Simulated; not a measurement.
A starting guess for AlCo:

```
CELL_PARAMETERS angstrom
      4.19596     0.00000     0.00000
      0.00000     2.77734     0.00000
      0.00000     0.00000     4.28313
ATOMIC_POSITIONS crystal
  Co 0.25000 0.00000 0.81200
  Co 0.75000 0.00000 0.18800
  Al 0.25000 0.50000 0.31300
  Al 0.75000 0.50000 0.68700
```

Spin-polarised; directions of the starting spins, atom by atom: ↑ ↑ 0 0.

**Question.** What pressure and largest force component does plane-wave PAW PBEsol find here?

**Answer.** -12.9 GPa and 0.99 eV/Å.

**Question.** Cell and atoms are relaxed under the start's symmetry. What changes?

**Answer.** The volume shrinks by 9.9 % and the energy changes by -192 meV/atom; space group Pm-3m (from Pmma). Structure at the end of this relaxation, on an 8×12×8 k-mesh:
```
CELL_PARAMETERS angstrom
      3.99110     0.00000     0.00000
      0.00000     2.82289     0.00000
      0.00000     0.00000     3.99111
ATOMIC_POSITIONS crystal
  Co 0.25000 0.00000 0.75000
  Co 0.75000 0.00000 0.25000
  Al 0.25000 0.50000 0.25000
  Al 0.75000 0.50000 0.75000
```

The PBEsol relaxation kept the symmetry operations of its start and gained more, ending in the cubic CsCl-type structure. The workflow began spin-polarised and lost its moments.

Potentials: the earlier of the program's two PAW sets. The files were generated under PBE; for other functionals the program regenerates the frozen cores, and for LDA and PBEsol the local potential too.
